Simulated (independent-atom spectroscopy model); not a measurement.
Simulated for a thin foil from relativistic binary-encounter-Bethe cross sections with tabulated yields, Coster-Kronig feeding and branching; no absorption or detector response. Only a fixed set of main lines is modelled (Kα, Kβ; from Sc Lℓ, Lη, Lα, Lβ1-4,6,15, Lγ1-3; from Gd Mα and Mβ, which are rough), and Siegbahn partners within 80 eV are merged at their weighted mean. Lines under 0.5 % are left out. Conditions: 200 keV beam, spectrum up to 20 keV.

Q: Every element of the compound shows at least one peak. Which elements are present, and in what ratio?

```
energy (keV)  relative intensity
       0.500                 1.1
       0.572                 7.1
       0.581                 2.2
       0.652                0.50
       1.254                20.6
       2.307               100.0
       2.464                 6.2
       2.905                 1.5
       3.286                41.0
       3.487                16.1
       3.559                 4.2
       3.714                 4.5
       3.922                 1.8
       4.160                0.80
       5.412                14.0
       5.947                 1.8
```

In this model the signal per atom, relative to the largest, is 1.00 for the peak at 5.412, 0.738 for the peak at 1.254, 0.895 for the peak at 2.307, 0.979 for the peak at 3.286.

A: Mg₂CrIn₃S₈. Assignments: 0.500 Cr Lℓ, 0.572 Cr Lα1,2, 0.581 Cr Lβ1, 0.652 Cr Lβ3,4, 1.254 Mg Kα1,2, 2.307 S Kα1,2, 2.464 S Kβ1,3, 2.905 In Lℓ, 3.286 In Lα1,2, 3.487 In Lβ1, 3.559 In Lβ3,4, 3.714 In Lβ2,15, 3.922 In Lγ1, 4.160 In Lγ2,3, 5.412 Cr Kα1,2, 5.947 Cr Kβ1,3. Intensity over signal per atom gives Cr 14.0/1.00 ≈ 14, Mg 20.6/0.738 ≈ 28, S 100.0/0.895 ≈ 110, In 41.0/0.979 ≈ 42, in the ratio 1 : 2 : 8 : 3.
